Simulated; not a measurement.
ZrSe2:
```xyz
3
Lattice="3.7975 0.0000 0.0000 -1.8987 3.2887 0.0000 0.0000 0.0000 6.2619" Properties=species:S:1:pos:R:3 pbc="T T T"
Zr     0.0000     0.0000     0.0000
Se     0.0000     2.1925     1.5640
Se     1.8987     1.0962     4.6979
```

Plane-wave PAW r²SCAN+D4 gives a gap of 0.70 eV without spin–orbit coupling, maximum on the K–Γ line, 88 % of the way from K, minimum at L.

Problem. What happens when spin–orbit coupling is switched on?

Solution. The gap falls by 0.14 eV, to 0.56 eV; maximum at Γ, minimum at L.

Problem. Give the electron effective mass with spin–orbit coupling.

Solution. 0.25, 0.75, 2.6 mₑ (principal values).

Problem. Give the hole effective mass with spin–orbit coupling.

Solution. 0.18, 0.18, 2.4 mₑ (principal values).

Problem. Give the Z2 indices of the occupied bands with spin–orbit coupling.

Solution. 0;(000).

Space group P-3m1 (CdI2 type). The r²SCAN+D4 relaxation kept the symmetry of its start; phonons on a q-mesh show no instability. The run is not spin-polarised.

Potentials: the later of the program's two PAW sets.
